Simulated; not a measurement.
Input:

CaSe:
```
CELL_PARAMETERS angstrom
      0.00000     2.96743     2.96743
      2.96743     0.00000     2.96743
      2.96743     2.96743     0.00000
ATOMIC_POSITIONS crystal
  Ca 0.00000 0.00000 0.00000
  Se 0.50000 0.50000 0.50000
```

This is the r²SCAN-relaxed structure.

**Question.** All from r²SCAN in a plane-wave PAW code, unless another level is named. Estimate the Born charges (a third of the trace).

**Answer.** Ca +2.33, Se -2.33 e.

**Question.** What about the Bader charges?

**Answer.** Ca +1.51, Se -1.51 e.

**Question.** And the electronic dielectric constant ε∞ (DFPT)?

**Answer.** 5.08.

**Question.** What about the static dielectric constant ε0 (ions relaxed, cell fixed)?

**Answer.** 11.1.

Space group Fm-3m (rock salt). The cell was relaxed with r²SCAN under the symmetry of its start; phonons on a q-mesh show no instability. Scalar-relativistic: spin–orbit coupling is off unless named, which matters more the heavier the elements.

Potentials: the later of the program's two PAW sets.
